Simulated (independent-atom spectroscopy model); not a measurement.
Model calculation of the refractive index n = 1 − δ + i β from Henke atomic scattering factors, independent atoms; the tables cover 30 eV to 30 keV.

The intended calculation: Ba₂Cu₃BrClO₄, density 4.671 g/cm³, photon energy 4510.8 eV.

Question: The run returned δ = 3.958e-06 and β = 3.061e-07. What was wrong with the input?

Answer: The density was typed ten times too small, and δ and β scale with it. The sound input gives δ = 3.958e-05 and β = 3.061e-06. The typed input was:

```yaml
formula: Ba2Cu3BrClO4
density: 0.4671   # g/cm3
photon_energy: 4510.8   # eV
```
